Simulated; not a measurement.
# Is this BRu3 stable against decomposition?

All numbers below come from DFT PBE, scalar-relativistic, plane waves, PAW. Settings: cutoff 420 eV, Γ-centred meshes spaced at most about 0.3 Å⁻¹, and about 0.25 Å⁻¹ or finer for metals (2π included), Gaussian smearing. No spin polarisation.

The zero of energy is the elements' standard structures at the same level; no fitted shifts are applied.

All energies are static (0 K, no zero-point motion).

The competitors are the elements and 4 reference phases of this chemical system (from databases or known types: B2Ru, B3Ru2, B3Ru7, B8Ru11), relaxed at the same level; other known phases may be missing.

The candidate was reached from: MnFe3 type (P4/mmm).

```
B Ru
1.0
     2.71253    0.00000    0.00000
     0.00000    2.71253    0.00000
     0.00000    0.00000    6.39748
B Ru
1 3
Direct
  0.50000 0.50000 0.50000
  0.00000 0.00000 0.70293
  0.00000 0.00000 0.29707
  0.50000 0.50000 0.00000
```

The lowest competing mixture at this composition:

| phase | space group | source | share of atoms | ΔE_f (eV/atom) |
| --- | --- | --- | --- | --- |
| Ru | - | element | 0.5833 | 0.000 |
| B3Ru2 | P6_3/mmc (No. 194) | COD | 0.4167 | -0.330 |

Question: What are the hull's energy here, the candidate's formation energy and its margin?

Answer: The hull lies at -0.138 eV/atom, the weighted sum of the last column. The candidate has -0.007 eV/atom, which is 131 meV/atom above it (130 meV/atom from unrounded values). The candidate matches no cell in the subsets of the Crystallography Open Database and the Materials Project at hand. It is metastable at best. Whether it is a true minimum wasn't tested by phonons.
